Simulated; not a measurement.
**PbO-type PaS**

The computed numbers are results of PBEsol, scalar-relativistic (collinear spin) in a plane-wave PAW code at 420 eV, Γ-centred 6×6×8 mesh, 0.05 eV Gaussian smearing. The datasets are the program's generated set soft_2.

```yaml
crystal:
  lattice:
    - [5.36903, 0.00000, 0.00000]
    - [0.00000, 5.36903, 0.00000]
    - [0.00000, 0.00000, 3.60107]
  atoms:
    - { symbol: Pa, position: [0.50000, 0.00000, 0.08314] }
    - { symbol: Pa, position: [0.00000, 0.50000, 0.91686] }
    - { symbol: S, position: [0.00000, 0.00000, 0.00000] }
    - { symbol: S, position: [0.50000, 0.50000, 0.00000] }
```

This is a trial structure: such lanthanide and actinide compounds mostly take the rock-salt structure.

Magnetic state: ferromagnetic, site spin moments Pa 0.36 μB.

At this volume the pressure is -6.3 GPa, so the search was stopped short, and this level's equilibrium lies at a smaller volume.

The cell has space group P4/nmm (read at 0.01 Å). In it the stress is -6.36, -6.36, -6.31, 0.00, 0.00, 0.00 GPa and the largest force component 0.006 eV/Å. Each change below starts from this cell, without further relaxation. Stress is in GPa, positive in compression, in the order xx, yy, zz, yz, xz, xy; energies are counted from the cell above and are free energies with the smearing's entropy, which match forces and stress in a metal.

Task: One atom was moved along a Cartesian axis, and these forces appeared. Which atom, and about how far?
```
atom  Fx (eV/Å)     Fy      Fz
 Pa1      0.040  0.000  -0.003
 Pa2     -0.506  0.000  -0.003
  S3      0.042  0.000   0.000
  S4      0.424  0.000   0.006
```

Result: Atom 2 (Pa) is moved by 0.05 Å along x; the energy changes by 12.6 meV per cell.

Task: What stress follows from an engineering strain of -2 % in xz, atoms carried along?

Result: -6.37, -6.36, -6.34, 0.00, 0.00, 0.00 GPa; the energy changes by -0.4 meV per cell.
```tsv
atom	Fx (eV/Å)	Fy	Fz
Pa1	0.080	0.000	-0.007
Pa2	-0.080	0.000	0.007
S3	-0.047	0.000	-0.001
S4	0.047	0.000	0.001
```

For elements this heavy, spin–orbit coupling would shift levels and gaps; it isn't included here. The run wasn't fully tested for a lower electronic state. Site moments are of spin, integrated over atomic spheres. No antiparallel order was tried.

Timing: 3 timed runs behind this (inputs of 4 atoms) needed 25 to 30 s of wall time each, on 4 threads (processor not recorded). The program was a development build.
